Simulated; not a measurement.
The relaxed structure here is a generated cell of NbP: the first start was made by placing the elements on the sites of a structure type, and the end was not matched to a known phase here, so it may be hypothetical.

One stationary structure of NbP. Space group P-6m2 (No. 187), AFLOW prototype AB_hP2_187_d_a (B_h, as in WC). Method: PBEsol (plane waves to 420 eV, PAW, scalar-relativistic).

```cif
data_NbP
_chemical_formula_sum 'Nb1 P1'
_space_group_name_H-M_alt 'P 1'
_space_group_IT_number 1
_cell_length_a 3.29164
_cell_length_b 3.29164
_cell_length_c 3.32248
_cell_angle_alpha 90.000
_cell_angle_beta 90.000
_cell_angle_gamma 120.000
loop_
_space_group_symop_operation_xyz
  'x, y, z'
loop_
_atom_site_label
_atom_site_type_symbol
_atom_site_fract_x
_atom_site_fract_y
_atom_site_fract_z
_atom_site_occupancy
Nb1 Nb 0.00000 0.00000 0.00000 1
P1 P 0.66667 0.33333 0.50000 1
```

Volume per atom: 15.59 Å³
Band gap: no gap (metallic)
Density of states at the Fermi level: about 0.21 states/eV/atom (0.05 eV Fermi–Dirac broadening, 16×16×14 k-mesh)
Shortest distances: Nb–P 2.52 Å; Nb–Nb 3.29 Å; P–P 3.29 Å
k-mesh: 16×16×14

Band energies at high-symmetry points (eV from the Fermi level; labels of this space group; no spin-orbit coupling), from −5 eV up to 3.4 eV:

```
point                           energies
-----  ---------------------------------
Γ      -2.84 -2.01 -2.01 -0.24 1.88 1.88
M            -2.93 -2.40 -0.34 1.09 3.33
K       -4.10 -2.77 -0.16 1.23 1.95 2.14
A           -1.33 -1.33 -0.25 -0.25 2.58
L            -4.93 -4.23 -3.13 0.01 3.13
H                 -4.47 -2.24 -0.08 3.17
```

No spin polarisation in the result.

The run could not lose the symmetry of its start: the end is stationary, and may be a saddle point rather than a minimum.

All atoms sit on sites fixed by symmetry, so only the cell could relax.
